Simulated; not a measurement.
CeO₂:
```xyz
3
Lattice="0.0000 2.7322 2.7322 2.7322 0.0000 2.7322 2.7322 2.7322 0.0000" Properties=species:S:1:pos:R:3 pbc="T T T"
Ce     0.0000     0.0000     0.0000
O      1.3661     1.3661     1.3661
O      4.0983     4.0983     4.0983
```

Relaxed with PBE. Special points in fractions of this cell's reciprocal vectors: Γ (0.000, 0.000, 0.000); X (0.500, 0.000, 0.500); U (0.625, 0.250, 0.625); K (0.375, 0.375, 0.750); L (0.500, 0.500, 0.500); W (0.500, 0.250, 0.750).

Q: List the band energies nearest the valence-band maximum at these points for PBE with spin–orbit coupling (plane waves, PAW).

A: In eV from the valence-band maximum; about four levels below and three above (degenerate sets whole), none deeper than 8.9 eV; points with the same levels are listed once.

```csv
k,below,above
Γ,-0.56 -0.56 -0.56 -0.56,2.08 2.08 2.21 2.21 2.21 2.21
X,-0.74 -0.74 -0.58 -0.58,1.82 1.82 2.01 2.01
U,-0.72 -0.72 -0.31 -0.31,1.85 1.85 2.05 2.05
L,-0.83 -0.83 -0.71 -0.71,1.80 1.80 2.08 2.08
W,-0.69 -0.69 -0.63 -0.63,1.85 1.85 2.03 2.03
```

Space group Fm-3m (fluorite). The PBE relaxation kept the symmetry of its start. The run is not spin-polarised. The 4f shell is in the valence. No Hubbard U is applied.

Potentials: the later of the program's two PAW sets.
